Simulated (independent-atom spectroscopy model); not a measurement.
**Er₂S₂O: electron backscattering and penetration**

Material: Er₂S₂O, density 7.398 g/cm³ (from a DFT-relaxed cell). Monte Carlo simulation with 6000 electron tracks, free-atom Dirac elastic cross sections and the Joy-Luo stopping power; no straggling, secondaries or channelling.

Beam tilt 0° from the normal.

```
beam (keV)  backscatter coefficient  mean exit energy / beam energy  depth holding 99 % of tracks (nm)  median deposition depth (nm)  radius holding 90 % of exits (nm)
         7                     0.39                            0.74                                250                            75                                120
        20                     0.41                            0.74                               1300                           380                                680
        30                     0.41                            0.75                               2500                           720                               1300
```

Run: 1.8 s of CPU time on 1 thread of Intel(R) Xeon(R) Processor @ 2.60GHz (shared host), peak memory 0.87 GiB.
